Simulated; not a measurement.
MgCdTe₂:
```
MgCdTe2
1.0
    2.28804     1.32100     7.44494
   -2.28804     1.32100     7.44494
    0.00000    -2.64200     7.44494
Mg Cd Te
1 1 2
Cartesian
  0.00000   0.00000  11.15061
  0.00000   0.00000   0.00842
  0.00000   0.00000   2.81840
  0.00000   0.00000  13.94143
```

Relaxed with PBEsol. Special points in fractions of this cell's reciprocal vectors: Γ (0.000, 0.000, 0.000); T (0.500, 0.500, 0.500); H2 (0.812, 0.188, 0.500); H0 (0.500, -0.188, 0.188); L (0.500, 0.000, 0.000); S0 (0.344, -0.344, 0.000); S2 (0.656, 0.000, 0.344); F (0.500, 0.000, 0.500).

Problem. List the band energies nearest the valence-band maximum at these points for plane-wave PAW PBEsol with spin–orbit coupling.

Solution. In eV from the valence-band maximum; about four levels below and three above (degenerate sets whole), none deeper than 8.9 eV; points with the same levels are listed once.

```json
[
 {"k": "Γ", "below": "-0.05 -0.05 0.00 0.00", "above": "1.01 1.01 2.28 2.28"},
 {"k": "T", "below": "-0.68 -0.68 -0.18 -0.18", "above": "1.93 1.93 2.69 2.69"},
 {"k": "H2", "below": "-1.53 -1.49 -1.45 -1.43", "above": "2.79 2.85 3.39"},
 {"k": "L", "below": "-1.53 -1.53 -1.33 -1.33", "above": "2.85 2.85 2.99 2.99"},
 {"k": "S0", "below": "-1.62 -1.52 -1.45 -1.42", "above": "2.79 2.82 3.75"},
 {"k": "F", "below": "-1.20 -1.20 -0.68 -0.68", "above": "1.90 1.90 2.29 2.29"}
]
```

Space group R3m. The first step of the workflow began from a Materials Project structure, measured or hypothetical; the Crystallography Open Database copy checked does not list it. With Mg and Cd taken as one species the cell has the higher symmetry F-43m, so it may be an ordered model of a mixed-site phase. Whether it is the stable phase at ambient conditions was not checked. The PBEsol relaxation kept the symmetry of its start; its stability against distortions is not shown here.

Potentials: the later of the program's two PAW sets.
